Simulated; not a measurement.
With PBE+D3(BJ) in a plane-wave PAW code, MoN₂ in the trigonal phase (R3m; Mo on 3a, N on 3a, N on 3a) relaxes to a = 2.983 Å, c = 13.347 Å. N on 3a has 3 nearest neighbours from 2.04 Å (trigonal pyramidal); N on 3a has 3 nearest neighbours from 2.04 Å (trigonal pyramidal). Against the elements it lies at 0.48 eV/atom, with no fitted shifts.

Electronic character: metallic (no gap). The magnetic state found is ferromagnetic. The net moment is 0.31 μB per atom.

The start of the workflow was typed in or built on a structure type; neither database checked (COD, Materials Project) lists it. Whether it is the stable phase at ambient conditions was not checked. Symmetry was held in the PBE+D3(BJ) relaxation; its stability against distortions is not shown here. The final state is ferromagnetic, the only order run, not a proven ground state. The cell computed holds one magnetic atom, so no antiferromagnetic order was within reach. Its formation energy is positive at this level, so the cell may be metastable or incomplete. No Hubbard U is applied. The references are the lowest solids computed at this level, not always the standard phases (solids in place of the gases). Scalar-relativistic: spin–orbit coupling is off unless named, which matters more the heavier the elements.

Potentials: the later of the program's two PAW sets.
